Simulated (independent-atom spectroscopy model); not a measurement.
Simulated: angle-resolved photoelectron peak ratio of a uniform film on a substrate, with effective attenuation lengths from TPP-2M inelastic mean free paths (nominal band gaps) corrected for elastic scattering by the single-scattering albedo, Dirac-Hartree-Slater cross sections, magic-angle geometry in the dipole approximation. Angles are from the surface normal. Film ZnO (5.02 g/cm³) on InP (4.81 g/cm³), photon energy 1253.6 eV, peaks Zn 2p3/2 (film) and In 3d5/2 (substrate).

Attenuation lengths: 0.574 nm for the film peak in the film, 1.44 nm for the substrate peak in the film and 1.61 nm in the substrate.

Problem. The model is R = R∞·[1 − exp(−d/(L_f cos θ))]/exp(−d/(L_s cos θ)), with L_f and L_s the lengths of the film and substrate peaks in the film, and R∞ = 0.9271 the ratio of the two bulk signals. How thick is the film?

```
emission angle (°)  film/substrate ratio
                 0                  1.25
                10                  1.27
                20                  1.33
                30                  1.45
                40                  1.65
                45                  1.80
                50                  2.01
                55                  2.30
```

Solution. d = 0.82 nm. At normal emission 1 − exp(−d/L_f) = 0.760 and exp(−d/L_s) = 0.565, which gives R ≈ 1.25.
